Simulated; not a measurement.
With plane-wave PAW PBEsol, AlN in the rock salt structure (Fm-3m) relaxes to a = 4.045 Å. Al has 6 nearest neighbours from 2.02 Å (octahedral); N has 6 nearest neighbours from 2.02 Å (octahedral). Its formation energy from the elements is -1.36 eV/atom, with no fitted shifts.

The Kohn–Sham gap is 4.55 eV (indirect). The valence maximum lies at Γ and the conduction minimum at X (3 equivalent valleys). HSE06 on the same cell gives 6.02 eV. The electron mass is 0.33, 0.33, 0.58 mₑ (principal values).

The bulk modulus is 263 GPa. The relaxed-ion elastic constants in GPa are C11 = 453, C12 = 167, C44 = 312. The elastic constants imply a Debye temperature near 1210 K. Perturbation theory gives ε∞ = 5.17. Letting the ions move raises it to ε0 = 18.4. Born charges are Al +2.97, N -2.97 e. The phonon dispersion is stable (no imaginary branch). Without the LO–TO term the highest mode at Γ lies at 57.4 meV.

This is a known high-pressure phase of the composition, computed here at zero pressure and temperature. Symmetry was held in the PBEsol relaxation. The volume moved by -16 % from the start of the relaxation. The references are the lowest solids computed at this level, not always the standard phases (solids in place of the gases).

Potentials: the later of the program's two PAW sets.
